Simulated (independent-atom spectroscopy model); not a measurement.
# X-ray reflectivity of Pd / B₄C / Si

Simulated: specular X-ray reflectivity by Parratt recursion with Névot-Croce roughness and Henke factors; no beam divergence or background; θ is the grazing angle of incidence, not 2θ. Photon energy 6930.3 eV; layers from the top.

```tsv
layer	density (g/cm³)	thickness (nm)	roughness of its top (nm)
Pd	11.3	8.41	0.46
B₄C	2.4	12.6	0.38
Si	2.33	substrate	0.76
```

(θ (°), log₁₀ R): (0.100, -0.02), (0.150, -0.03), (0.200, -0.04), (0.250, -0.06), (0.300, -0.08), (0.350, -0.11), (0.400, -0.15), (0.450, -0.21), (0.500, -0.30), (0.550, -0.43), (0.600, -0.62), (0.650, -0.89), (0.700, -1.29), (0.750, -1.87), (0.800, -2.63), (0.850, -2.39), (0.900, -2.06), (0.950, -1.92), (1.000, -1.89), (1.050, -1.94), (1.100, -2.07), (1.150, -2.27), (1.200, -2.57), (1.250, -3.00), (1.300, -3.70), (1.350, -4.02), (1.400, -3.40), (1.450, -3.08), (1.500, -2.93), (1.550, -2.88), (1.600, -2.91), (1.650, -2.99), (1.700, -3.15), (1.750, -3.37), (1.800, -3.72), (1.850, -4.28), (1.900, -5.49), (1.950, -4.62), (2.000, -4.10), (2.050, -3.85), (2.100, -3.74), (2.150, -3.70), (2.200, -3.74), (2.250, -3.83), (2.300, -3.99), (2.350, -4.24), (2.400, -4.61), (2.450, -5.27), (2.500, -7.98), (2.550, -5.33)

The reflectivity stays below one half from 0.55° on. Away from its ends the grid shows 4 minima deeper than 0.02 in log₁₀ R, and log₁₀ R is -5.3 at 2.55°.
